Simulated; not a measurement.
How much energy warms a nanoscale cell?

Screening note. The energy that a pulse needs to warm a small volume, and the thermal time constant, scale with heat capacity per volume.

MgO serves as the reference. A cube of 50 nm edge is warmed by 100 K from 300 K, with the heat capacity held at its 300 K value. All rows have a gap.

Levels of theory: C_V, highest phonon, zero-point energy, vibrational entropy: LDA, harmonic phonons over the whole zone; volume per atom: LDA, relaxed cell.

Working rules: share of the Dulong–Petit value = C_V/24.94; C per volume = C_V/(0.6022 V); energy = C per volume × edge³ × ΔT, with 1 nm³ = 10⁻²¹ cm³.

```
crystal                     C_V at 300 K (J/(K·mol of atoms))  V (Å³/atom)  highest phonon (cm⁻¹)  zero-point energy (meV/atom)  vibrational entropy at 300 K (J/(K·mol of atoms))  share of 3R (%)  C per volume (J/(K·cm³))  energy (fJ)
--------------------------  ---------------------------------  -----------  ---------------------  ----------------------------  -------------------------------------------------  ---------------  ------------------------  -----------
HfS2 (CdI2 type)                                         22.6        20.74                    343                            39                                               30.0               91                     1.810           23
GaN (wurtzite)                                           17.5        11.05                    736                            79                                               16.1               70                     2.630           33
MgO (rock salt), reference                               18.3         8.99                    715                            75                                               13.4               73                     3.380           42
MgI2 (CdI2 type)                                         24.1        32.09                    295                            22                                               43.8               97                     1.247           16
ZrS2 (CdI2 type)                                         22.5        21.10                    348                            41                                               28.2               90                     1.771           22
Cu3VS4 (P-43m, cP8)                                      21.7        18.02                    467                            46                                               26.4               87                     2.000           25
```

Runs started from generated or typed cells of the structure named: HfS2; GaN; MgO; ZrS2. Not checked to be the ambient phase: Cu3VS4 (P-43m, cP8). Run without spin polarisation: Cu3VS4 (P-43m, cP8). Spin–orbit coupling is left out unless named. LDA has no dispersion term, so the spacing of layers, chains or molecules in HfS2, MgI2, ZrS2 can be off by several percent.

For MgI2, step by step:

share of 3R: 100 × 24.1/24.94 = 97 %; heat capacity per volume: 24.1/(0.6022 × 32.09) = 1.247 J/(K·cm³); energy: 1.247 × 50³ × 100 × 10⁻⁶ = 16 fJ.

By heat capacity per volume (lowest first): MgI2 (1.247 ± 0.067), ZrS2 (1.771 ± 0.095) ≈ HfS2 (1.810 ± 0.097), Cu3VS4 (P-43m, cP8) (2.000 ± 0.11), GaN (2.630 ± 0.14), MgO (3.380 ± 0.18). The ± follows from allowances picked for this note (C_V 2 %, volume per atom 4 %, 3 % for the model), carried to first order and added in quadrature; ≈ joins neighbours closer than their two ± added in quadrature. 5 of the 5 others clearly beat the reference on this figure.

Share of 3R falls with zero-point energy in these rows (rank correlation −1.00 over 6 rows). The usual reason: stiff, high-frequency modes are frozen out at room temperature. Heat capacity per volume falls with volume per atom in these rows (rank correlation −1.00 over 6 rows). The usual reason: near the classical limit every atom holds 3k_B, so the number of atoms per volume decides.

Constant-volume harmonic values; C_P is higher, by little in stiff crystals and by several percent in soft ones. Where several phases of a formula are at hand, those over 0.1 eV/atom above the lowest were not drawn (by r²SCAN where it compared them, else by the largest value; a layered or molecular lowest phase counts only with a dispersion term); other phases could lie lower still. Rows were sampled with a lean to familiar crystals, related or not, whatever their agreement with measurement; tables with many equal figures were not kept. Limits of the draw: crystals with a gap; no unfamiliar magnets, and cubic perovskites only if shown or known to be stable. As a rule kept out of such tables: 4f compounds, open-shell compounds run without a Hubbard term, cells found unstable in the tests at hand, cells close to a higher symmetry, and runs set to a pressure or over 12 % in volume from the crystal's fullest run.
